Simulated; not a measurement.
TePt:
Space group Pmma (No. 51); a = 3.6008 Å, b = 3.4942 Å, c = 7.2337 Å, α = 90.00°, β = 90.00°, γ = 90.00°

| atom | site | symmetry | x | y | z |
|---|---|---|---|---|---|
| Pt | 2e | mm2 | 0.7500 | 0.0000 | 0.1439 |
| Te | 2f | mm2 | 0.2500 | 0.5000 | 0.2787 |

Relaxed at zero pressure with plane-wave PAW PBEsol.

**Question.** The volume is raised by 6 % and shape and atoms relax at that volume. What pressure results, and how do the axes share the change?

**Answer.** -1.1 GPa; a -0.6 %, b -0.1 %, c 6.8 %; the energy rises by 6 meV/atom.

**Question.** Give the new structure.

**Answer.** 
Space group Pmma (No. 51); a = 3.578 Å, b = 3.489 Å, c = 7.729 Å, α = β = γ = 90.00°

```
atom  site  symmetry       x       y       z
----  ----  --------  ------  ------  ------
Pt      2e       mm2  0.7500  0.0000  0.1363
Te      2f       mm2  0.2500  0.5000  0.2668
```

The phase is kept; no other phase was compared at this pressure.

The start of the workflow was typed in or built on a structure type; neither database checked (COD, Materials Project) lists it. COD files the formula under space group No. 166, 194. Its standing as an ambient phase is unchecked. The PBEsol relaxation kept the symmetry of its start; its stability against distortions is not shown here. No spin polarisation was allowed. The volume moved by 16 % from the start of the relaxation. Scalar-relativistic: spin–orbit coupling is off unless named, which matters more the heavier the elements.

Potentials: the earlier of the program's two PAW sets. The files were generated under PBE; for other functionals the program regenerates the frozen cores, and for LDA and PBEsol the local potential too.
